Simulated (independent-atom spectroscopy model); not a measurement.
**Ba₂HgS₃: X-ray fluorescence**

Material: Ba₂HgS₃, density 5.482 g/cm³ (from a DFT-relaxed cell). Calculated with the Sherman equation for a thick sample under monochromatic light: primary fluorescence only, ideal detector. Only a fixed set of main lines is modelled (Kα, Kβ; from Sc Lℓ, Lη, Lα, Lβ1-4,6,15, Lγ1-3; from Gd Mα and Mβ, which are rough), and Siegbahn partners within 80 eV are merged at their weighted mean. Lines under 1 keV or 0.3 % are left out.

Conditions: 40 keV photons, incidence 90°, take-off 30° from the surface.

| energy (keV) | assignment | relative intensity | depth (μm) |
| --- | --- | --- | --- |
| 4.465 | Ba Lα1,2 | 0.43 | 1.6 |
| 9.989 | Hg Lα1 | 1.5 | 6.1 |
| 11.824 | Hg Lβ1 | 1.4 | 9.2 |
| 11.923 | Hg Lβ2,15 | 0.48 | 9.4 |
| 31.817 | Ba Kα2 | 53.2 | 43 |
| 32.194 | Ba Kα1 | 100.0 | 44 |
| 36.353 | Ba Kβ1,3 | 35.2 | 52 |
| 37.257 | Ba Kβ2 | 7.8 | 54 |

The depth is the 1/e sampling depth of each line in this geometry.

No peak is listed for S: its lines are not excited, lie outside the range or fall under the cut.
